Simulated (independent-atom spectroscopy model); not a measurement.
# X-ray fluorescence of Zr₉Re₄P

Material: Zr₉Re₄P, density 9.412 g/cm³ (from a DFT-relaxed cell). Calculated with the Sherman equation for a thick sample under monochromatic light: primary fluorescence only, ideal detector. Only a fixed set of main lines is modelled (Kα, Kβ; from Sc Lℓ, Lη, Lα, Lβ1-4,6,15, Lγ1-3; from Gd Mα and Mβ, which are rough), and Siegbahn partners within 80 eV are merged at their weighted mean. Lines under 1 keV or 0.3 % are left out.

Conditions: 30 keV photons, incidence 30°, take-off 60° from the surface.

| energy (keV) | assignment | relative intensity | depth (μm) |
| --- | --- | --- | --- |
| 1.837 | Re Mα1,2 | 0.39 | 0.82 |
| 2.042 | Zr Lα1,2 | 0.30 | 0.43 |
| 7.604 | Re Lℓ | 0.36 | 4.2 |
| 8.646 | Re Lα1,2 | 9.8 | 5.5 |
| 9.845 | Re Lβ4 | 1.4 | 7.0 |
| 10.010 | Re Lβ1 | 8.5 | 7.2 |
| 10.159 | Re Lβ3 | 1.9 | 7.4 |
| 10.274 | Re Lβ2,15 | 2.4 | 7.6 |
| 11.685 | Re Lγ1 | 1.4 | 6.3 |
| 12.050 | Re Lγ2,3 | 0.65 | 5.6 |
| 15.691 | Zr Kα2 | 51.8 | 8.2 |
| 15.775 | Zr Kα1 | 100.0 | 8.3 |
| 17.662 | Zr Kβ1,3 | 29.7 | 9.8 |
| 17.969 | Zr Kβ2 | 4.4 | 10 |

The depth is the 1/e sampling depth of each line in this geometry.

No peak is listed for P: its lines are not excited, lie outside the range or fall under the cut.
